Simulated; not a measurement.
A run. Input:

Input:
```yaml
crystal:
  lattice:
    - [3.9481674416, 0.0, 0.0]
    - [-1.9740837208, 3.4192133028, 0.0]
    - [0.0, 0.0, 6.5188940549]
  atoms:
    - { symbol: Be, position: [0.6666666667, 0.3333333333, 0.5007438886] }
    - { symbol: Be, position: [0.3333333333, 0.6666666667, 0.0007438886] }
    - { symbol: Te, position: [0.6666666667, 0.3333333333, 0.8742561114] }
    - { symbol: Te, position: [0.3333333333, 0.6666666667, 0.3742561114] }
kpoints:
  mp_grid: { grid: [8, 8, 5] }
basis: { xc_grid: 2 }
hamiltonian:
  xc: pbesol
  pseudopotentials: { kind: paw }
scf:
  occupations: { method: gaussian, width: 0.01 }
relax:
  f_tol: 0.002
  max_steps: 60
  cell: { stress_tol: 0.008 }
output: { eigenvalues: true }
```

Output (shortened):

```
Pseudopotential: Be, paw, valence charge 2
Pseudopotential: Te, paw, valence charge 16
Functional definition: PBEsol
Crystal: 4 atoms, lattice volume = 88.003 Å³
Basis set: ecut = 420 eV, 1761 PW (Γ), exchange–correlation on 54×54×90 points (8 copies of the dense FFT grid, shifted against one another)
Bands: 22, of which v1, the nominal top of the filled ones, is band 18 counted from 1 (17 counted from 0)
Symmetry: 12 space group operations
Space group: P63mc (ITA 186), of the structure as read, at distance tolerance 4.4e-5 Å
k-points: 30 of 320 (time reversal used)
SCF iter   1: F=—  HF=-13985.117709 eV  |F-HF|=—  |Δ(HF+E_count)|=         —  Δρ=2.51e-3  dr2=7.42e-3  ethr=1.77e-3  ⟨swp⟩=8.1  Hψ=3538  notcnv=0
preconditioner: auto → Resta (q_TF=auto, 2.351 Å⁻¹)
SCF iter   2: F=—  HF=-13985.114974 eV  |F-HF|=—  |Δ(HF+E_count)|=   2.74e-3  Δρ=1.23e-3  dr2=1.57e-3  ethr=2.06e-5  ⟨swp⟩=2.8  Hψ=1419  notcnv=0
SCF iter   3: F=—  HF=-13985.114572 eV  |F-HF|=—  |Δ(HF+E_count)|=   4.02e-4  Δρ=3.47e-4  dr2=1.62e-4  ethr=4.37e-6  ⟨swp⟩=2.0  Hψ=1320  notcnv=0
SCF iter   4: F=—  HF=-13985.114514 eV  |F-HF|=—  |Δ(HF+E_count)|=   5.72e-5  Δρ=1.71e-4  dr2=4.03e-5  ethr=4.51e-7  ⟨swp⟩=3.0  Hψ=1272  notcnv=0
SCF iter   5: F=—  HF=-13985.114494 eV  |F-HF|=—  |Δ(HF+E_count)|=   2.06e-5  Δρ=6.65e-5  dr2=5.64e-6  ethr=1.12e-7  ⟨swp⟩=2.0  Hψ=1200  notcnv=0
SCF iter   6: F=—  HF=-13985.114491 eV  |F-HF|=—  |Δ(HF+E_count)|=   2.28e-6  Δρ=2.03e-5  dr2=4.59e-7  ethr=1.57e-8  ⟨swp⟩=3.0  Hψ=1200  notcnv=0
SCF iter   7: F=-13985.114491 eV  HF=-13985.114491 eV  |F-HF|=2.70e-9  |Δ(HF+E_count)|=   1.16e-7  Δρ=2.79e-6  dr2=8.53e-9  ethr=2.78e-10  ⟨swp⟩=6.0  Hψ=2891  notcnv=0
SCF 1 converged in 7 iterations: F = -13985.114491 eV  dr2 = 8.53e-9
relax step   1: F+E_penalty+E_count = -13985.11449135 eV  Δ(F+E_penalty+E_count) = +0.000e0 eV  max|allowed force component| = 1.142e-4 eV/Å  Δτ_max = 0.0000 Å  P = -0.009 GPa  Ω = 88.003 Å³  (7 SCF iters, dr2 threshold 1.00e-7 eV, accepted)
Crystal: 4 atoms, lattice volume = 87.982 Å³
iter 1 solved again at ethr=1.81e-9 eV; its pass at ethr=3.10e-3 eV (dr2=6.52e-7 eV) is discarded
SCF iter   1: F=—  HF=-13985.114520 eV  |F-HF|=—  |Δ(HF+E_count)|=         —  Δρ=2.35e-5  dr2=7.85e-7  ethr=1.81e-9  ⟨swp⟩=3.0  Hψ=3911  notcnv=0
preconditioner: auto → Resta (q_TF=auto, 2.351 Å⁻¹)
SCF iter   2: F=—  HF=-13985.114495 eV  |F-HF|=—  |Δ(HF+E_count)|=   2.56e-5  Δρ=1.18e-5  dr2=1.99e-7  ethr=1.81e-9  ⟨swp⟩=2.0  Hψ=799  notcnv=0
SCF iter   3: F=—  HF=-13985.114495 eV  |F-HF|=—  |Δ(HF+E_count)|=   6.27e-8  Δρ=2.20e-6  dr2=6.97e-9  ethr=5.51e-10  ⟨swp⟩=2.0  Hψ=838  notcnv=0
SCF iter   4: F=-13985.114495 eV  HF=-13985.114495 eV  |F-HF|=1.02e-10  |Δ(HF+E_count)|=   1.33e-9  Δρ=6.08e-7  dr2=5.18e-10  ethr=1.78e-12  ⟨swp⟩=3.7  Hψ=2923  notcnv=0
SCF 2 converged in 4 iterations: F = -13985.114495 eV  dr2 = 5.18e-10
relax step   2: F+E_penalty+E_count = -13985.11449469 eV  Δ(F+E_penalty+E_count) = -3.339e-6 eV  max|allowed force component| = 8.513e-4 eV/Å  Δτ_max = 0.0002 Å  P = +0.004 GPa  Ω = 87.982 Å³  energy of the carried Pulay correction = +3.011e-6 eV  (4 SCF …
Crystal: 4 atoms, lattice volume = 87.989 Å³
iter 1 solved again at ethr=1.65e-10 eV; its pass at ethr=3.10e-3 eV (dr2=5.93e-8 eV) is discarded
SCF iter   1: F=—  HF=-13985.114520 eV  |F-HF|=—  |Δ(HF+E_count)|=         —  Δρ=8.34e-6  dr2=8.06e-8  ethr=1.65e-10  ⟨swp⟩=3.0  Hψ=4009  notcnv=0
preconditioner: auto → Resta (q_TF=auto, 2.351 Å⁻¹)
SCF iter   2: F=—  HF=-13985.114494 eV  |F-HF|=—  |Δ(HF+E_count)|=   2.55e-5  Δρ=4.72e-6  dr2=2.72e-8  ethr=1.65e-10  ⟨swp⟩=2.0  Hψ=816  notcnv=0
SCF iter   3: F=—  HF=-13985.114494 eV  |F-HF|=—  |Δ(HF+E_count)|=   7.94e-9  Δρ=6.96e-7  dr2=5.63e-10  ethr=7.55e-11  ⟨swp⟩=2.0  Hψ=896  notcnv=0
SCF iter   4: F=-13985.114494 eV  HF=-13985.114494 eV  |F-HF|=1.09e-11  |Δ(HF+E_count)|=  8.19e-11  Δρ=1.89e-7  dr2=5.35e-11  ethr=1.00e-12  ⟨swp⟩=5.3  Hψ=2324  notcnv=0
SCF 3 converged in 4 iterations: F = -13985.114494 eV  dr2 = 5.35e-11
relax step   3: F+E_penalty+E_count = -13985.11449443 eV  Δ(F+E_penalty+E_count) = +2.600e-7 eV  max|allowed force component| = 1.624e-4 eV/Å  Δτ_max = 0.0001 Å  P =  0.000 GPa  Ω = 87.989 Å³  energy of the carried Pulay correction = +2.060e-6 eV  (4 SCF …
Crystal: 4 atoms, lattice volume = 87.989 Å³
iter 1 solved again at ethr=9.62e-7 eV; its pass at ethr=3.10e-3 eV (dr2=3.46e-4 eV) is discarded
SCF iter   1: F=—  HF=-13985.114516 eV  |F-HF|=—  |Δ(HF+E_count)|=         —  Δρ=9.38e-7  dr2=7.70e-10  ethr=9.62e-7  ⟨swp⟩=3.3  Hψ=5260  notcnv=0
preconditioner: auto → Resta (q_TF=auto, 2.351 Å⁻¹)
SCF iter   2: F=—  HF=-13985.114492 eV  |F-HF|=—  |Δ(HF+E_count)|=   2.44e-5  Δρ=4.90e-7  dr2=2.55e-10  ethr=2.14e-12  ⟨swp⟩=4.3  Hψ=1908  notcnv=0
SCF iter   3: F=—  HF=-13985.114492 eV  |F-HF|=—  |Δ(HF+E_count)|=  6.37e-11  Δρ=3.40e-7  dr2=1.21e-10  ethr=1.00e-12  ⟨swp⟩=1.0  Hψ=660  notcnv=0
SCF iter   4: F=—  HF=-13985.114492 eV  |F-HF|=—  |Δ(HF+E_count)|=  1.27e-11  Δρ=1.17e-7  dr2=1.67e-11  ethr=1.00e-12  ⟨swp⟩=1.0  Hψ=660  notcnv=0
SCF iter   5: F=-13985.114492 eV  HF=-13985.114492 eV  |F-HF|=7.28e-12  |Δ(HF+E_count)|=  5.46e-12  Δρ=1.34e-8  dr2=1.50e-13  ethr=1.00e-12  ⟨swp⟩=5.0  Hψ=2873  notcnv=0
SCF 4 converged in 5 iterations: F = -13985.114492 eV  dr2 = 1.50e-13
relax step   4: F+E_penalty+E_count = -13985.11449196 eV  Δ(F+E_penalty+E_count) = +2.470e-6 eV  max|allowed force component| = 1.628e-4 eV/Å  Δτ_max = 0.0000 Å  P =  0.000 GPa  Ω = 87.989 Å³  stress off target by 5.89e-4 GPa  SCF on the basis re-selected at …
basis re-selected at this cell: Δ(F+E_penalty+E_count) = +2.470e-6 eV, ΔP =  0.000 GPa vs the last step
the relaxation is at rest under the 12 symmetry operations that the run kept from its start: a minimum is not shown …
SCF converged after 5 iterations
Stability not checked: this state was not tested for a lower state beside it, because too few of the mixer's solves of this state at the end of the SCF gave a …
Free energy (F): -13985.114492 eV
Harris-Foulkes:  -13985.114492 eV  (|F-HF|=7.28e-12)
Internal energy: -13985.114492 eV  (E = F + TS)
E sigma→0 (E₀):  -13985.114492 eV
Fermi energy:    8.674940 eV
--- Per-component energies (eV) ---
  E_band       = -533.002152
  E_kinetic    = 401.055906
  E_local      = -2720.735493  (includes V_loc(G=0)·N_el)
  E_nonlocal   = -605.439250
  E_hartree    = 1703.690604
  E_xc         = -285.099333
  E_vxc        = -249.049967  (∫ρ·V_xc dr)
  E_paw        = -9285.635142  (= ΣΔE_a)
  E_vpaw       = -766.214199  (= ΣTr[D̂ρ^β])
  E_aug_tail   = -0.000368  (compensation charges beyond the density's cutoff)
  E_ewald      = -3193.720109
  E_core_change = 0.768693  (= ΣΔE_core)
  E_smearing   =  0.000000  (= −TS)
  E_closure    = 0.000000  (closes the sum)
  Σ components = -13985.114492   (vs F -13985.114492, Δ=0.00e0)
  [band-id]    e_kinetic+e_local+e_nonlocal+2·e_hartree+e_vxc+e_vpaw+e_augmentation_tail = -533.002163   (vs E_band -533.002152, Δ=-1.04e-5)
--- Forces (eV/Å), atoms counted from 1 ---
  atom   1  Be     0.00000000     0.00000000    -0.00016315
  atom   2  Be     0.00000000     0.00000000    -0.00016315
  atom   3  Te     0.00000000     0.00000000     0.00016251
  atom   4  Te     0.00000000     0.00000000     0.00016251
  max |Σ_I F_I| component: 1.27e-6 eV/Å
--- Stress (GPa, compression-positive) ---
       -0.000376       0.000000       0.000000
        0.000000      -0.000376       0.000000
        0.000000       0.000000       0.000589
  P = ⅓ Tr σ = -0.0001 GPa (-0.001 kbar)
--- Band table (eV; the first three rows and the last of 30) ---
  k-point 0: bands = ["-28.6969", "-28.6947", "-28.6930", "-28.6930", "-28.6913", "-28.6913", "-28.6807", "-28.6807", "-28.6785", "-28.6785", "-4.9272", "-3.5728", "1.8395", "6.3521", "6.3521", "7.4172", "7.6200", "7.6200", "10.3767", "10.9724", "10.9724", "11.0875"]
  k-point 1: bands = ["-28.6967", "-28.6949", "-28.6929", "-28.6929", "-28.6915", "-28.6915", "-28.6805", "-28.6805", "-28.6787", "-28.6787", "-4.8317", "-3.7564", "2.2613", "6.4460", "6.4460", "6.4925", "7.4572", "7.4572", "10.4545", "11.1365", "11.1365", "11.3316"]
  k-point 2: bands = ["-28.6961", "-28.6955", "-28.6925", "-28.6925", "-28.6919", "-28.6919", "-28.6799", "-28.6799", "-28.6793", "-28.6793", "-4.5587", "-4.1592", "3.3650", "4.8746", "6.7111", "6.7111", "7.0893", "7.0893", "10.6797", "11.0166", "11.5558", "11.5558"]
  k-point 29: bands = ["-28.6940", "-28.6939", "-28.6910", "-28.6902", "-28.6899", "-28.6895", "-28.6795", "-28.6792", "-28.6783", "-28.6780", "-3.2028", "-3.1287", "2.3900", "2.5116", "3.6048", "4.0768", "5.5610", "5.8340", "10.7789", "11.1573", "11.7888", "12.9829"]
--- Relaxed structure (3 steps of the walk, 3 accepted, 1 SCFs on fresh bases) ---
  F+E_penalty+E_count = -13985.11449196 eV   max|allowed force component| = 1.628e-4 eV/Å   (the final SCF, on the basis selected at the relaxed cell)
  cell:  # Å, volume = 87.9888 Å³
    - [3.947733765814392, 0.0, 0.0]
    - [-1.973866882907196, 3.4188377285728713, 0.0]
    - [0.0, 0.0, 6.519297902351759]
  atoms:
    - { symbol: Be, position: [0.6666666666666665, 0.33333333333333326, 0.5007553016557148] }
    - { symbol: Be, position: [0.33333333333333326, 0.6666666666666665, 0.0007553016557148846] }
    - { symbol: Te, position: [0.6666666666666665, 0.33333333333333326, 0.8742446983442852] }
    - { symbol: Te, position: [0.33333333333333326, 0.6666666666666665, 0.37424469834428514] }
```

Cost: very roughly 25 core-seconds on shared cores.

Space group P6_3mc (wurtzite). The first step of the workflow began from a Materials Project structure, measured or hypothetical; the Crystallography Open Database copy checked does not list it. COD files the formula under space group No. 216. Its standing as an ambient phase is unchecked. The cell was relaxed with PBEsol under the symmetry of its start; whether a distortion lowers the energy is not shown. Scalar-relativistic: spin–orbit coupling is off unless named, which matters more the heavier the elements.

Potentials: the later of the program's two PAW sets.

The program is a plane-wave DFT code.
